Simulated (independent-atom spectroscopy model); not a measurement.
# X-ray reflectivity of Cu / SiO₂

Simulated: specular X-ray reflectivity by Parratt recursion with Névot-Croce roughness and Henke factors; no beam divergence or background; θ is the grazing angle of incidence, not 2θ. Photon energy 10000 eV; layers from the top.

```
layer  density (g/cm³)  thickness (nm)  roughness of its top (nm)
   Cu             7.86            9.29                       0.41
 SiO₂              2.2       substrate                        0.8
```

(θ (°), log₁₀ R): (0.100, -0.04), (0.150, -0.06), (0.200, -0.12), (0.250, -0.21), (0.300, -0.37), (0.350, -0.66), (0.400, -1.12), (0.450, -1.85), (0.500, -2.50), (0.550, -2.18), (0.600, -2.07), (0.650, -2.16), (0.700, -2.40), (0.750, -2.79), (0.800, -3.29), (0.850, -3.42), (0.900, -3.23), (0.950, -3.14), (1.000, -3.20), (1.050, -3.36), (1.100, -3.63), (1.150, -3.93), (1.200, -4.09), (1.250, -4.05), (1.300, -4.00), (1.350, -4.03), (1.400, -4.14), (1.450, -4.31), (1.500, -4.50), (1.550, -4.64), (1.600, -4.71), (1.650, -4.73), (1.700, -4.77), (1.750, -4.84), (1.800, -4.96), (1.850, -5.09), (1.900, -5.21), (1.950, -5.30), (2.000, -5.37), (2.050, -5.44), (2.100, -5.51), (2.150, -5.60), (2.200, -5.71), (2.250, -5.81), (2.300, -5.90), (2.350, -5.99), (2.400, -6.08), (2.450, -6.16), (2.500, -6.25), (2.550, -6.35), (2.600, -6.44), (2.650, -6.54), (2.700, -6.63), (2.750, -6.73), (2.800, -6.82), (2.850, -6.91), (2.900, -7.01), (2.950, -7.11), (3.000, -7.20), (3.050, -7.30)

The reflectivity stays below one half from 0.3° on. Away from its ends the grid shows 3 minima deeper than 0.02 in log₁₀ R, and log₁₀ R is -7.3 at 3.05°.
